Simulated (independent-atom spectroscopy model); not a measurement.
Calculated: angle-resolved photoelectron peak ratio of a uniform film on a substrate, with effective attenuation lengths from TPP-2M inelastic mean free paths (nominal band gaps) corrected for elastic scattering by the single-scattering albedo, Dirac-Hartree-Slater cross sections, magic-angle geometry in the dipole approximation. Angles are from the surface normal. Film Be (1.71 g/cm³) on GaN (6.15 g/cm³), photon energy 1486.7 eV, peaks Be 1s (film) and Ga 2p3/2 (substrate).

Attenuation lengths: 3.11 nm for the film peak in the film, 1.07 nm for the substrate peak in the film and 0.707 nm in the substrate.

**Question.** The model is R = R∞·[1 − exp(−d/(L_f cos θ))]/exp(−d/(L_s cos θ)), with L_f and L_s the lengths of the film and substrate peaks in the film, and R∞ = 0.1031 the ratio of the two bulk signals. How thick is the film?

```tsv
emission angle (°)	film/substrate ratio
0	0.520
10	0.544
20	0.625
30	0.806
40	1.21
45	1.62
50	2.34
55	3.77
```

**Answer.** d = 2.4 nm. At normal emission 1 − exp(−d/L_f) = 0.538 and exp(−d/L_s) = 0.107, which gives R ≈ 0.520.
